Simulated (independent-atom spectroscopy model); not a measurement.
X-ray reflectivity of HfN / SiC

Calculated: specular X-ray reflectivity by Parratt recursion with Névot-Croce roughness and Henke factors; no beam divergence or background; θ is the grazing angle of incidence, not 2θ. Photon energy 8047.8 eV; layers from the top.

| layer | density (g/cm³) | thickness (nm) | roughness of its top (nm) |
| --- | --- | --- | --- |
| HfN | 12.86 | 17.6 | 0.69 |
| SiC | 3.21 | substrate | 0.4 |

```csv
θ (°),log₁₀ R
0.1,-0.01
0.15,-0.02
0.2,-0.03
0.25,-0.04
0.3,-0.06
0.35,-0.08
0.4,-0.13
0.45,-0.26
0.5,-0.98
0.55,-1.11
0.6,-1.14
0.65,-1.90
0.7,-2.18
0.75,-1.73
0.8,-1.89
0.85,-2.66
0.9,-3.02
0.95,-2.37
1,-2.38
1.05,-2.85
1.1,-4.59
1.15,-3.14
1.2,-2.86
1.25,-3.03
1.3,-3.76
1.35,-4.51
1.4,-3.49
1.45,-3.36
1.5,-3.64
1.55,-4.58
1.6,-4.50
1.65,-3.89
1.7,-3.85
1.75,-4.19
1.8,-5.06
1.85,-4.71
1.9,-4.30
1.95,-4.32
2,-4.67
2.05,-5.27
2.1,-4.98
2.15,-4.71
2.2,-4.77
2.25,-5.09
2.3,-5.46
2.35,-5.28
2.4,-5.12
2.45,-5.19
2.5,-5.46
2.55,-5.70
2.6,-5.60
2.65,-5.52
2.7,-5.60
2.75,-5.81
2.8,-5.97
2.85,-5.93
2.9,-5.90
2.95,-5.99
3,-6.15
3.05,-6.27
```

The reflectivity stays below one half from 0.5° on. Away from its ends the grid shows 10 minima deeper than 0.02 in log₁₀ R, and log₁₀ R is -6.3 at 3.05°.
